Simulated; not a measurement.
La (dhcp (α-La type), P6_3/mmc) at seven volumes, the unnamed program at the LDA level (PAW), shape and atoms relaxed at each. One row is withheld.

```tsv
V (Å³/atom)	P (GPa)
29.258	?
30.222	1.99
31.187	0.94
32.151	0.00
33.116	-0.84
34.080	-1.59
35.045	-2.25
```

Question: Fit the shown pressures and predict the withheld one.

Answer: P = (3/2)B₀(x^(7/2) − x^(5/2))[1 + (3/4)(B′ − 4)(x − 1)] with x = (V₀/V)^(2/3). Least squares on the six rows gives V₀ = 32.150 Å³/atom, B₀ = 29.6 GPa, B′ = 2.81. At V = 29.258, x = 1.0649 and P = 3.17 GPa. The run itself gave 3.19 GPa.

Symmetry was held in the LDA relaxation. Scalar-relativistic: spin–orbit coupling is off unless named, which matters more the heavier the elements.

Potentials: the later of the program's two PAW sets.
